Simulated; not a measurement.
Relaxed SiSe₂ (SiS2 type, space group Ibam):

```
CELL_PARAMETERS angstrom
     -3.14954     4.65342     2.92796
      3.14954    -4.65342     2.92796
      3.14954     4.65342    -2.92796
ATOMIC_POSITIONS crystal
  Se 0.87181 0.79473 0.66653
  Se 0.37181 0.70527 0.07708
  Se 0.62819 0.29473 0.92292
  Se 0.12819 0.20527 0.33347
  Si 0.75000 0.75000 0.00000
  Si 0.25000 0.25000 0.00000
```

Scan: atom 6 (Si, nearest neighbour Se at 2.289 Å; its periodic images, 5.9 Å or more away, move with it) is displaced along Cartesian [110], direction (0.707, 0.707, 0.000) in Cartesian axes, by s. The other atoms stay.

The numbers are results of PBEsol (plane waves to 420 eV, PAW, scalar-relativistic), not measurements. k mesh 6×6×6 (Γ-centred), Fermi-Dirac smearing 0.05 eV. Energies are smeared free energies. SiSe2 was relaxed with its symmetry unable to fall. The PAW data are the program's earlier set. The zero of ΔE is the undisplaced structure.

```tsv
s (Å)	ΔE (meV/cell)
-0.460	1449
-0.368	911
-0.276	withheld
-0.184	222
-0.092	55
0.000	0
0.092	55
0.184	222
0.276	withheld
0.368	911
0.460	1449
```

**Question.** Fit an even polynomial form (powers 2, 4) to the given rows and predict ΔE at s = -0.276.

**Answer.** Least squares on the 9 given rows: ΔE = (6509)·s² + (1604)·s⁴, in meV/cell with s in Å; root-mean-square residual 0.2 meV/cell. At -0.276 the fit gives 505 meV/cell; the calculation gives 505 meV/cell, the same to the digits shown. The quadratic term alone would give 496 meV/cell.

(For displaced atoms, the force is minus the slope of the energy, and its curvature is a force constant, which sets phonon frequencies.)
